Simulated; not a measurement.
CdGa$_{2}$Te$_{4}$:
```
CdGa2Te4
1.0
   -3.11051     3.11051     5.93648
    3.11051    -3.11051     5.93648
    3.11051     3.11051    -5.93648
Cd Ga Te
1 2 4
Cartesian
  0.00000   0.00000   0.00000
  3.11051   0.00000   2.96824
  0.00000   0.00000   5.93648
  4.52050   1.58821  -1.63032
  1.58821   1.70052   1.63032
 -1.40999   1.52230   4.30616
  1.52230   1.40999   7.56680
```

Relaxed with r²SCAN. Special points in fractions of this cell's reciprocal vectors: Γ (0.000, 0.000, 0.000); X (0.000, 0.000, 0.500); P (0.250, 0.250, 0.250); N (0.000, 0.500, 0.000); M (0.500, 0.500, -0.500); S (0.319, 0.681, -0.319); S0 (-0.319, 0.319, 0.319); R (-0.137, 0.137, 0.500); G (0.500, 0.500, -0.137).

List the band energies nearest the valence-band maximum at these points for r²SCAN in a plane-wave PAW code.

In eV from the valence-band maximum; about four levels below and three above (degenerate sets whole), none deeper than 8.9 eV; points with the same levels are listed once.

```
k                        below                above
-  ---------------------------  -------------------
Γ  -1.78 -1.78 -0.11 0.00 0.00       1.60 2.24 2.74
X      -0.95 -0.72 -0.50 -0.41       1.69 1.87 3.27
P      -0.91 -0.91 -0.67 -0.63       2.10 2.35 2.72
N      -1.56 -1.16 -1.02 -0.44       2.67 2.92 3.82
M      -1.35 -1.35 -0.88 -0.88  1.73 1.84 2.75 2.75
S      -1.51 -1.42 -0.67 -0.47       2.15 2.80 3.31
R      -1.03 -0.78 -0.72 -0.54       1.98 2.18 3.48
```

Space group I-4. The first step of the workflow began from a Materials Project structure, measured or hypothetical; the Crystallography Open Database files this formula in space group No. 82, but the cells were not matched. Its standing as an ambient phase is unchecked. The r²SCAN relaxation kept the symmetry of its start; its stability against distortions is not shown here. Spin–orbit coupling is left out wherever it is not named.

Potentials: the later of the program's two PAW sets.
